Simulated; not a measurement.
## A vibration from a frozen displacement in CaAlSiH

All numbers below come from DFT PBE, scalar-relativistic, plane waves, PAW. Settings: plane waves to 420 eV, k-mesh 9×9×8 (Γ-centred), Gaussian smearing 0.03 eV. No spin polarisation. Energies are free energies at this smearing, counted from the undisturbed cell; pressure is positive in compression.

Reference structure (as given, not relaxed at this level; it stands at 0.0 GPa, and it needn't be the usual structure):

```yaml
crystal:
  lattice:
    - [4.14328, 0.00000, 0.00000]
    - [-2.07164, 3.58819, 0.00000]
    - [0.00000, 0.00000, 4.69823]
  atoms:
    - { symbol: Ca, position: [0.00000, 0.00000, 0.99992] }
    - { symbol: Al, position: [0.66667, 0.33333, 0.45711] }
    - { symbol: Si, position: [0.33333, 0.66667, 0.56589] }
    - { symbol: H, position: [0.66667, 0.33333, 0.08378] }
```

Every Si atom is moved by x along the Cartesian unit vector (0.000, 1.000, 0.000); the cell and all other atoms stay fixed. The cell's volume is 69.85 Å³; the moved atoms weigh 28.085 u together and the others 68.068 u.

| x (Å) | ΔE (meV/cell) | total force on the moved atoms along the move (eV/Å) | pressure (GPa) |
| --- | --- | --- | --- |
| -0.2000 | 179.05 | 1.6777 | 0.9149 |
| -0.1000 | 47.68 | 0.9233 | 0.2358 |
| 0.0000 | 0.00 | 0.0000 | -0.0091 |
| 0.0500 | 13.14 | -0.5344 | 0.0578 |
| 0.1500 | 126.68 | -1.7787 | 0.6302 |

Task: What frequency belongs to this motion?

Result: The force constant is k = −dF/dx = 10.203 eV/Å², from the parabola through x = -0.1000, 0 and 0.0500. In every cell the moved atoms swing against the rest, so the mass is μ = m₁m₂/(m₁ + m₂) = 19.882 u, and ν̃ = 521.5 cm⁻¹ × √(|k|/μ) = 374 cm⁻¹. The pattern needn't be a normal mode: ν̃² is then a weighted mean of the squared nonzero frequencies at the zone centre of this cell, taken without macroscopic field, so it lies between the lowest and the highest of them.

Task: How far does the harmonic law reach?

Result: At x = -0.200 Å, kx²/2 = 204.06 meV against the computed 179.05 meV (-12.3 %): the well softens in this direction at large amplitude.

Cost: 5 of the runs behind this (PBE single point; inputs of 4 atoms) took 7.2 to 17 s of wall time each (median 16 s), on one thread (processor not recorded). The program was a development build.
